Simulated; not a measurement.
A relaxed cell of MgB2 (P6/mmm (No. 191)), relaxed on a k-mesh at least as fine as the one used below. Level of theory: PBE (plane waves to 420 eV, PAW, scalar-relativistic). Γ-centred k-mesh 12×12×2 on the run's cell (coarser than for final values), Fermi–Dirac smearing 0.05 eV.

```
CELL_PARAMETERS angstrom
      3.10063     0.00000     0.00000
     -1.55032     2.68523     0.00000
      0.00000     0.00000    16.12858
ATOMIC_POSITIONS crystal
  B  0.33333 0.66667 0.05918
  B  0.33333 0.66667 0.55918
  B  0.66667 0.33333 0.05918
  B  0.66667 0.33333 0.55918
  B  0.66667 0.33333 0.44082
  B  0.66667 0.33333 0.94082
  B  0.33333 0.66667 0.44082
  B  0.33333 0.66667 0.94082
  Mg 0.00000 0.00000 0.15884
  Mg 0.00000 0.00000 0.65884
  Mg 0.00000 0.00000 0.34116
  Mg 0.00000 0.00000 0.84116
```

The atoms are displaced along an unstable phonon of this cell by (Å):

```tsv
atom	ux	uy	uz
B1	0.000	0.150	0.000
B2	0.000	-0.150	0.000
B3	0.000	0.150	0.000
B4	0.000	-0.150	0.000
B5	0.000	0.150	0.000
B6	0.000	-0.150	0.000
B7	0.000	0.150	0.000
B8	0.000	-0.150	0.000
Mg9	0.000	0.052	0.000
Mg10	0.000	-0.052	0.000
Mg11	0.000	0.052	0.000
Mg12	0.000	-0.052	0.000
```

### Question
What forces (eV/Å) and pressure result?

### Answer
```
atom    Fx     Fy     Fz
----  ----  -----  -----
B1    0.00   0.36  -0.42
B2    0.00  -0.04  -0.40
B3    0.00   0.04  -0.40
B4    0.00  -0.36  -0.42
B5    0.00   0.04   0.40
B6    0.00  -0.36   0.42
B7    0.00   0.36   0.42
B8    0.00  -0.04   0.40
Mg9   0.00   0.29  -0.01
Mg10  0.00  -0.29  -0.01
Mg11  0.00   0.29   0.01
Mg12  0.00  -0.29   0.01
```

Pressure -0.5 GPa.

The undisplaced cell is probably no minimum: from this displacement the run went on to Cmcm (No. 63), 0.14 eV/atom below it.

No spin polarisation in the result.

The first start was generated by placing the elements on the sites of a structure type. A measured structure of MgB2 has the same space group, P6/mmm (No. 191); the sites were not compared with it.
